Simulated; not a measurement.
HgO (space group Pnma)

```xyz
8
Lattice="6.6139 0.0000 0.0000 0.0000 5.5547 0.0000 0.0000 0.0000 3.5805" Properties=species:S:1:pos:R:3 pbc="T T T"
Hg     4.0671     4.1660     2.6747
Hg     2.5468     1.3887     0.9058
Hg     5.8537     1.3887     0.8845
Hg     0.7602     4.1660     2.6961
O      5.7103     4.1660     0.2756
O      0.9036     1.3887     3.3050
O      4.2105     1.3887     2.0658
O      2.4033     4.1660     1.5147
```

E(V) scan at fixed shape, V₀ the volume above. The atoms relax within the cell's symmetry.

All values below come from PBEsol (plane waves to 420 eV, PAW, scalar-relativistic). k mesh 5×6×9 (Γ-centred), Fermi-Dirac smearing 0.05 eV. The energy includes the smearing's −TS. HgO was relaxed with its symmetry unable to fall. Spin-orbit coupling is left out, though Hg is heavy. ΔE is measured from the relaxed starting cell.

Estimate the ΔE (eV/atom) for V/V₀ = 0.952, 0.964, 0.988, 1.036, 1.048, 1.060.


```tsv
V/V₀	ΔE (eV/atom)
0.952	0.0057
0.964	0.0031
0.988	0.0003
1.036	0.0026
1.048	0.0045
1.060	0.0068
```

(Under strain, the slope of the energy per volume gives the stress and its curvature an elastic modulus.)
